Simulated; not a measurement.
In PBE+D3(BJ) in a plane-wave PAW code, Te₂W in the hexagonal phase (P6_3/mmc; Te on 4f, W on 2d) relaxes to a = 3.500 Å, c = 13.741 Å. Te has 3 nearest neighbours from 2.72 Å (trigonal pyramidal); W has 6 nearest neighbours from 2.72 Å (trigonal prismatic). Its formation energy from the elements is -0.068 eV/atom, with no fitted shifts.

The Kohn–Sham gap is 0.69 eV (indirect). The valence maximum lies at K and the conduction minimum on the K–Γ line, 42 % of the way from K (6 equivalent valleys). The screened hybrid HSE06 puts the gap at 1.04 eV. Gap from PBE+D3(BJ) with spin–orbit coupling: 0.55 eV. The electron mass is 0.33, 0.36, 0.50 mₑ (principal values). The hole mass is 0.41, 0.41, 0.48 mₑ (principal values).

Without the LO–TO term the highest mode at Γ lies at 244 cm⁻¹. Bader charges are Te -0.32, W +0.64 e.

The first step of the workflow began from a Materials Project structure, measured or hypothetical; the Crystallography Open Database copy checked does not list it. COD files the formula under space group No. 31. Whether it is the stable phase at ambient conditions was not checked. Symmetry was held in the PBE+D3(BJ) relaxation; its stability against distortions is not shown here. The run is not spin-polarised. The references are the lowest solids computed at this level, not always the standard phases. Scalar-relativistic: spin–orbit coupling is off unless named, which matters more the heavier the elements.

Potentials: the later of the program's two PAW sets.
